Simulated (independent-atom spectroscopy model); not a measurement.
**Data sheet for GdTlS₂ from an independent-atom model**

Density 6.592 g/cm³ (from a DFT-relaxed cell); formula mass 426 g/mol; mass fractions Gd 36.9 %, Tl 48.0 %, S 15.1 %.

**X-ray optical constants.** With n = 1 − δ + iβ, δ and β are computed by summing Henke factors over the formula unit; they are rough near edges. The attenuation length counts photoabsorption alone, and no critical angle is given where β exceeds 0.3 δ.

| hν (eV) | δ | β | attenuation length (μm) | critical angle (°) |
| --- | --- | --- | --- | --- |
| 91.8 | 3.224e-02 | 1.821e-02 | 0.0590 | – |
| 91.84 | 3.221e-02 | 1.819e-02 | 0.0591 | – |
| 226 | 6.433e-03 | 5.506e-03 | 0.0793 | – |
| 277 | 4.718e-03 | 4.181e-03 | 0.0852 | – |
| 392.4 | 3.097e-03 | 2.328e-03 | 0.108 | – |
| 524.9 | 2.107e-03 | 1.268e-03 | 0.148 | – |
| 676.8 | 1.397e-03 | 7.076e-04 | 0.206 | – |
| 2293.2 | 1.564e-04 | 4.149e-05 | 1.04 | 1.01 |
| 8047.8 | 1.633e-05 | 2.262e-06 | 5.42 | 0.327 |
| 10400 | 1.014e-05 | 9.749e-07 | 9.73 | 0.258 |
| 27100 | 1.542e-06 | 5.999e-08 | 60.7 | 0.101 |

The total electron density is 1.65 per Å³.

**Photon attenuation.** Computed as the mass-weighted sum of elemental attenuation coefficients from the Elam tables.

```tsv
hν (keV)	μ/ρ (cm²/g)	half-value layer (mm)	photo (%)	coherent (%)	incoherent (%)
2.09	1707	0.000616	99.5	0.5	0.0
3.12	1571	0.000669	99.5	0.5	0.0
5	526.7	0.00200	98.8	1.2	0.0
8.048	266.5	0.00395	98.3	1.7	0.0
59.54	6.859	0.153	93.1	5.3	1.6
70.8	4.395	0.239	91.2	6.3	2.5
80	3.217	0.327	89.6	7.0	3.4
122.1	2.277	0.462	90.5	4.8	4.6
150	1.368	0.768	87.0	5.6	7.5
356	0.2164	4.86	55.5	7.2	37.3
```

**X-ray fluorescence.** Calculated with the Sherman equation for a thick sample under monochromatic light: primary fluorescence only, ideal detector. Only a fixed set of main lines is modelled (Kα, Kβ; from Sc Lℓ, Lη, Lα, Lβ1-4,6,15, Lγ1-3; from Gd Mα and Mβ, which are rough), and Siegbahn partners within 80 eV are merged at their weighted mean. Lines under 1 keV or 0.3 % are left out.

Conditions: 40 keV photons, incidence 30°, take-off 60° from the surface.

```
energy (keV)  assignment  relative intensity  depth (μm)
       2.270    Tl Mα1,2                 2.0        0.92
       2.362       Tl Mβ                 1.3         1.0
       6.054    Gd Lα1,2                 7.9         3.8
       6.687      Gd Lβ4                 2.5         4.9
       6.713      Gd Lβ1                 6.8         4.9
       6.832      Gd Lβ3                 3.7         5.1
       7.102   Gd Lβ2,15                 2.0         5.6
       7.790      Gd Lγ1                 1.2         5.0
       8.098    Gd Lγ2,3                 1.4         4.7
       8.953       Tl Lℓ                 4.2         5.5
      10.172      Tl Lα2                11.1         7.4
      10.268      Tl Lα1               100.0         7.6
      10.994       Tl Lη                 2.0         8.9
      11.812      Tl Lβ6                 2.0          11
      11.931      Tl Lβ4                13.8          11
      12.213      Tl Lβ1                92.7          11
      12.269   Tl Lβ2,15                31.8          11
      12.390      Tl Lβ3                16.7          12
      14.291      Tl Lγ1                18.6          11
      14.625      Tl Lγ2                 3.9          12
      14.738      Tl Lγ3                 4.0          10
```

The depth is the 1/e sampling depth of each line in this geometry.
